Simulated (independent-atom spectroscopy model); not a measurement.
**X-ray reflectivity of In₂O₃ / Si**

Model calculation of the specular X-ray reflectivity by Parratt recursion with Névot-Croce roughness and Henke factors; no beam divergence or background; θ is the grazing angle of incidence, not 2θ. Photon energy 8047.8 eV; layers from the top.

| layer | density (g/cm³) | thickness (nm) | roughness of its top (nm) |
| --- | --- | --- | --- |
| In₂O₃ | 7.11 | 5.55 | 0.71 |
| Si | 2.33 | substrate | 0.82 |

```csv
θ (°),log₁₀ R
0.1,-0.02
0.15,-0.04
0.2,-0.06
0.25,-0.23
0.3,-0.40
0.35,-0.56
0.4,-0.74
0.45,-0.94
0.5,-1.15
0.55,-1.39
0.6,-1.65
0.65,-1.93
0.7,-2.26
0.75,-2.64
0.8,-3.08
0.85,-3.52
0.9,-3.68
0.95,-3.56
1,-3.44
1.05,-3.38
1.1,-3.39
1.15,-3.43
1.2,-3.51
1.25,-3.63
1.3,-3.78
1.35,-3.96
1.4,-4.17
1.45,-4.42
1.5,-4.70
1.55,-5.01
1.6,-5.27
1.65,-5.42
1.7,-5.43
1.75,-5.41
1.8,-5.39
1.85,-5.41
1.9,-5.46
1.95,-5.54
2,-5.66
2.05,-5.80
2.1,-5.96
2.15,-6.15
2.2,-6.36
2.25,-6.59
2.3,-6.83
2.35,-7.05
2.4,-7.23
2.45,-7.35
2.5,-7.44
2.55,-7.51
```

The reflectivity stays below one half from 0.3° on. Away from its ends the grid shows 2 minima deeper than 0.02 in log₁₀ R, and log₁₀ R is -7.5 at 2.55°.
